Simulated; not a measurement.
CuCl:
```xyz
2
Lattice="0.0000 2.6450 2.6450 2.6450 0.0000 2.6450 2.6450 2.6450 0.0000" Properties=species:S:1:pos:R:3 pbc="T T T"
Cu     0.0000     0.0000     0.0000
Cl     3.9674     3.9674     3.9674
```

x, y and z are the axes in which the lattice vectors are written.

Task: Give the high-frequency dielectric tensor and the Born effective charge tensors of the independent atoms from DFPT, PBEsol (plane waves, PAW).

Result: 
ε∞:
```
5.59  0.00  0.00
0.00  5.59  0.00
0.00  0.00  5.59
```
Z* of atom 1 (Cu), rows: field, columns: displacement, in e:
```
1.05  0.00  0.00
0.00  1.05  0.00
0.00  0.00  1.05
```
Z* of atom 2 (Cl), rows: field, columns: displacement, in e:
```
-1.05   0.00   0.00
 0.00  -1.05   0.00
 0.00   0.00  -1.05
```

Space group F-43m (zinc blende). The cell was relaxed with PBEsol under the symmetry of its start. No spin polarisation was allowed.

Potentials: the earlier of the program's two PAW sets. The files were generated under PBE; for other functionals the program regenerates the frozen cores, and for LDA and PBEsol the local potential too.
